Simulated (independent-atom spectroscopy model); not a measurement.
Calculated: angle-resolved photoelectron peak ratio of a uniform film on a substrate, with effective attenuation lengths from TPP-2M inelastic mean free paths (nominal band gaps) corrected for elastic scattering by the single-scattering albedo, Dirac-Hartree-Slater cross sections, magic-angle geometry in the dipole approximation. Angles are from the surface normal. Film CdTe (5.33 g/cm³) on SrTiO₃ (5.12 g/cm³), photon energy 5414.7 eV, peaks Te 2p3/2 (film) and Ti 1s (substrate).

Attenuation lengths: 1.82 nm for the film peak in the film, 0.928 nm for the substrate peak in the film and 0.856 nm in the substrate.

Question: The model is R = R∞·[1 − exp(−d/(L_f cos θ))]/exp(−d/(L_s cos θ)), with L_f and L_s the lengths of the film and substrate peaks in the film, and R∞ = 2.763 the ratio of the two bulk signals. How thick is the film?

| emission angle (°) | film/substrate ratio |
| --- | --- |
| 0 | 12.1 |
| 10 | 12.6 |
| 20 | 14.2 |
| 30 | 17.7 |
| 40 | 25.2 |
| 45 | 32.4 |
| 50 | 44.4 |
| 55 | 66.9 |

Answer: d = 1.8 nm. At normal emission 1 − exp(−d/L_f) = 0.629 and exp(−d/L_s) = 0.144, which gives R ≈ 12.1.
